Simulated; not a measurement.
SiO₂:
```cif
data_O24Si12
_chemical_formula_sum 'Si12 O24'
_space_group_name_H-M_alt 'P 1'
_space_group_IT_number 1
_cell_length_a 7.50981
_cell_length_b 7.50981
_cell_length_c 9.18655
_cell_angle_alpha 90.000
_cell_angle_beta 90.000
_cell_angle_gamma 90.000
loop_
_space_group_symop_operation_xyz
  'x, y, z'
loop_
_atom_site_label
_atom_site_type_symbol
_atom_site_fract_x
_atom_site_fract_y
_atom_site_fract_z
_atom_site_occupancy
Si1 Si 0.92676 0.07324 0.25000 1
Si2 Si 0.42676 0.42676 0.00000 1
Si3 Si 0.07324 0.92676 0.75000 1
Si4 Si 0.57324 0.57324 0.50000 1
Si5 Si 0.37264 0.83747 0.97131 1
Si6 Si 0.66253 0.87264 0.72131 1
Si7 Si 0.62736 0.16253 0.47131 1
Si8 Si 0.33747 0.12736 0.22131 1
Si9 Si 0.87264 0.66253 0.27869 1
Si10 Si 0.16253 0.62736 0.52869 1
Si11 Si 0.12736 0.33747 0.77869 1
Si12 Si 0.83747 0.37264 0.02869 1
O1 O 0.38607 0.96910 0.10931 1
O2 O 0.53090 0.88607 0.85931 1
O3 O 0.61393 0.03090 0.60931 1
O4 O 0.46910 0.11393 0.35931 1
O5 O 0.88607 0.53090 0.14069 1
O6 O 0.03090 0.61393 0.39069 1
O7 O 0.11393 0.46910 0.64069 1
O8 O 0.96910 0.38607 0.89069 1
O9 O 0.36427 0.60853 0.46976 1
O10 O 0.89147 0.86427 0.21976 1
O11 O 0.63573 0.39147 0.96976 1
O12 O 0.10853 0.13573 0.71976 1
O13 O 0.86427 0.89147 0.78024 1
O14 O 0.39147 0.63573 0.03024 1
O15 O 0.13573 0.10853 0.28024 1
O16 O 0.60853 0.36427 0.53024 1
O17 O 0.81988 0.13999 0.39328 1
O18 O 0.36001 0.31988 0.14328 1
O19 O 0.18012 0.86001 0.89328 1
O20 O 0.63999 0.68012 0.64328 1
O21 O 0.31988 0.36001 0.85672 1
O22 O 0.86001 0.18012 0.10672 1
O23 O 0.68012 0.63999 0.35672 1
O24 O 0.13999 0.81988 0.60672 1
```

Relaxed with PBEsol.

Problem. Which orbitals make up the states near the band edges in PBEsol in a plane-wave PAW code?

Solution. Top 1 eV of the valence band: O 2p 97 %. Bottom 1 eV of the conduction band: Si 3s 40 %, O 2s 20 %, Si 3p 15 %, O 2p 5 %, outside the projected shells 19 %. Projections are on Löwdin-orthogonalised atomic valence shells; empty p or d shells of many metals are not among them.

Problem. Tabulate the density of states.

Solution. States/eV per cell of 36 atoms, in 0.25 eV bins, energy from the valence-band maximum.

```tsv
E (eV)	total	O 2p	Si 3p	O 2s
-7.85	3.20	2.11	0.24	0.16
-7.60	7.88	5.26	0.67	0.39
-7.35	8.14	5.51	0.76	0.39
-7.10	9.41	6.46	0.98	0.44
-6.85	2.94	2.05	0.34	0.13
-6.60	11.45	8.12	1.55	0.44
-6.35	4.40	3.17	0.60	0.15
-6.10	6.47	4.78	1.02	0.15
-5.85	6.33	4.75	1.14	0.08
-5.60	26.01	19.92	5.63	0.04
-5.35	15.09	11.66	3.16	0.04
-5.10	31.53	24.69	6.14	0.14
-4.85	25.82	20.53	4.82	0.08
-4.60	0.00	0.00	0.00	0.00
-4.35	0.00	0.00	0.00	0.00
-4.10	0.00	0.00	0.00	0.00
-3.85	0.00	0.00	0.00	0.00
-3.60	0.00	0.00	0.00	0.00
-3.35	12.27	9.37	1.84	0.84
-3.10	15.58	12.27	1.97	1.01
-2.85	23.50	19.59	2.37	1.07
-2.60	37.04	32.55	2.36	1.29
-2.35	26.73	24.42	1.13	0.56
-2.10	30.43	28.25	1.08	0.42
-1.85	32.74	30.29	1.38	0.42
-1.60	41.48	38.86	1.46	0.36
-1.35	30.96	29.13	0.94	0.31
-1.10	19.46	18.48	0.50	0.15
-0.85	19.78	18.89	0.45	0.14
-0.60	29.94	28.85	0.51	0.19
-0.35	33.70	32.75	0.41	0.19
-0.10	30.38	29.87	0.18	0.11
0.15	0.00	0.00	0.00	0.00
0.40	0.00	0.00	0.00	0.00
0.65	0.00	0.00	0.00	0.00
0.90	0.00	0.00	0.00	0.00
1.15	0.00	0.00	0.00	0.00
1.40	0.00	0.00	0.00	0.00
1.65	0.00	0.00	0.00	0.00
1.90	0.00	0.00	0.00	0.00
2.15	0.00	0.00	0.00	0.00
2.40	0.00	0.00	0.00	0.00
2.65	0.00	0.00	0.00	0.00
2.90	0.00	0.00	0.00	0.00
3.15	0.00	0.00	0.00	0.00
3.40	0.00	0.00	0.00	0.00
3.65	0.00	0.00	0.00	0.00
3.90	0.00	0.00	0.00	0.00
4.15	0.00	0.00	0.00	0.00
4.40	0.00	0.00	0.00	0.00
4.65	0.00	0.00	0.00	0.00
4.90	0.00	0.00	0.00	0.00
5.15	0.00	0.00	0.00	0.00
5.40	0.00	0.00	0.00	0.00
5.65	0.08	0.00	0.00	0.02
5.90	0.71	0.03	0.06	0.14
6.15	1.31	0.07	0.18	0.26
6.40	1.61	0.10	0.29	0.32
6.65	1.96	0.14	0.42	0.38
6.90	3.06	0.24	0.74	0.59
7.15	3.69	0.32	0.99	0.70
7.40	2.89	0.27	0.85	0.54
7.65	3.94	0.35	1.29	0.75
7.90	6.42	0.57	2.15	1.24
8.15	5.53	0.44	1.79	1.14
8.40	8.10	0.71	3.19	1.53
8.65	14.29	1.06	6.54	2.38
8.90	17.30	1.17	8.89	2.44
9.15	22.74	1.77	11.86	2.62
9.40	30.04	2.89	15.39	3.00
9.65	20.22	1.88	10.88	2.00
9.90	17.00	1.63	8.90	1.60
10.15	29.11	3.06	13.26	2.20
10.40	21.68	2.36	9.19	1.55
```

Space group P4_32_12. The workflow started from a Materials Project entry (that database holds measured and hypothetical structures alike); the Crystallography Open Database files this formula in space group No. 96, but the cells were not matched. It is not the phase usual at ambient conditions (space group No. 92, 152, 154). The PBEsol relaxation kept the symmetry of its start; its stability against distortions is not shown here.

Potentials: the earlier of the program's two PAW sets. The files were generated under PBE; for other functionals the program regenerates the frozen cores, and for LDA and PBEsol the local potential too.
